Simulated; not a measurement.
**How much do the gradients of Sr₄Nb₃PO₁₄ depend on the method?**

Cell: a Materials Project structure (computed, not necessarily an observed phase), its atoms then relaxed with PBE in this cell.

```
CELL_PARAMETERS angstrom
4.04962 0.00000 0.00000
0.04336 5.73701 0.00000
2.00826 0.88199 13.37119
ATOMIC_POSITIONS crystal
Sr 0.29368 0.07979 0.41960
Sr 0.71214 0.53433 0.59193
Sr 0.48189 0.46692 0.10258
Sr 0.53716 0.93389 0.91894
Nb 0.85897 0.56675 0.31735
Nb 0.18987 0.97821 0.67866
Nb 0.05582 0.41676 0.87601
P 0.00673 0.02929 0.13246
O 0.38580 0.00669 0.12009
O 0.54663 0.38050 0.89487
O 0.87506 0.77946 0.17917
O 0.08452 0.09954 0.82043
O 0.81282 0.81661 0.39202
O 0.20581 0.25600 0.60120
O 0.21731 0.78880 0.56820
O 0.78602 0.33714 0.42242
O 0.94120 0.10802 0.02353
O 0.00903 0.61518 0.98255
O 0.89360 0.23606 0.20108
O 0.10949 0.62129 0.76659
O 0.34569 0.52690 0.29477
O 0.65085 0.94214 0.69550
```

Atom numbers follow the list; atoms alike are taken as one site, whose name carries the number of the first.

First run. The numbers come from a DFT calculation (PBE, plane waves and PAW, scalar-relativistic, 420 eV cutoff, Γ-centred 6×4×2 k-points, Fermi–Dirac smearing 0.02 eV).

```csv
site,atom,V_zz (10²¹ V/m²),η
Sr1,1,7.97,0.44
Sr2,2,10.04,0.62
Sr3,3,1.53,0.54
Sr4,4,-5.82,0.29
Nb5,5,9.48,0.85
Nb6,6,-8.76,0.43
Nb7,7,-14.34,0.49
P,8,-1.68,0.94
O11,11,11.35,0.26
O12,12,2.77,0.53
O13,13,1.38,0.38
O14,14,-1.37,0.76
O15,15,-1.64,0.69
O16,16,-1.27,0.98
```

Second run. The same atoms and settings, except that the functional is r2SCAN and the cutoff is 500 eV.

**Question.** What does the second run give?

**Answer.** 

```csv
site,atom,V_zz,η,change of V_zz
Sr1,1,8.34,0.45,+0.37
Sr2,2,10.44,0.62,+0.40
Sr3,3,1.67,0.59,+0.14
Sr4,4,-5.99,0.34,-0.17
Nb5,5,9.85,0.78,+0.37
Nb6,6,-8.92,0.45,-0.16
Nb7,7,-14.63,0.53,-0.29
P,8,-1.71,0.95,-0.03
O11,11,11.67,0.28,+0.32
O12,12,2.90,0.42,+0.13
O13,13,1.27,0.22,-0.11
O14,14,-1.23,0.84,+0.14
O15,15,-1.61,0.71,+0.03
O16,16,1.18,0.94,–
```

The largest change of V_zz along a kept axis is on Sr2, from 10.04 to 10.44. In per cent, |V_zz| changes by +3 to +9 on Sr, +2 to +4 on Nb, +2 on P, -10 to +5 on O (all sites that start above 0.5, bar those whose gradient vanishes or changes sign or whose main axis turns by over 40°). Where |V_zz| stays above 0.1 and the axes keep their order, η moves most on O13, from 0.38 to 0.22. On O16 the largest principal value lies along another axis in the second run, so the two V_zz can't be compared directly. The table leaves out 8 of the 22 sites, with |V_zz| up to 10.94; their tensors move by 0.31 at most along any direction. The statements above cover all sites.

Without spin–orbit coupling (the program notes it for Nb and Sr) the gradients can shift by some per cent, and by up to a factor of two, as the program warns.
For the second run: At this cell the principal stresses reach 5 GPa in size with r2SCAN, which can matter for small gradients. The largest force is 0.7 eV/Å, so the atoms aren't at the calculated equilibrium and relaxing them would move these values.

Time and hardware: of two timed runs behind this (inputs of 22 atoms), the shorter needed 5.2 min of wall time and the longer 19 min, on 2 threads of Intel Xeon at 2.5 GHz (Skylake/Cascade Lake). Launch command: `dft run input.yaml --threads 2 --pin off --max-ram 5120MiB --backend cpu --events-out ev --progress --plain --runs-dir out`. The hosts were shared, and the program was a development build.
